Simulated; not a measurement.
Task: ZnPd (L1₀ or tetragonal B2, P4/mmm) is relaxed with PBE (plane waves, PAW). What lattice parameters of the conventional cell result?

Result: a = 2.901 Å, c = 3.429 Å.

The workflow started from an entry of the Crystallography Open Database (COD). Its standing as an ambient phase is unchecked. Symmetry was held in the PBE relaxation; whether a distortion lowers the energy is not shown. The run is not spin-polarised. Axis ratios of metals converge slowly with the k-mesh, so a and c are less sure than the volume.

Potentials: the later of the program's two PAW sets.
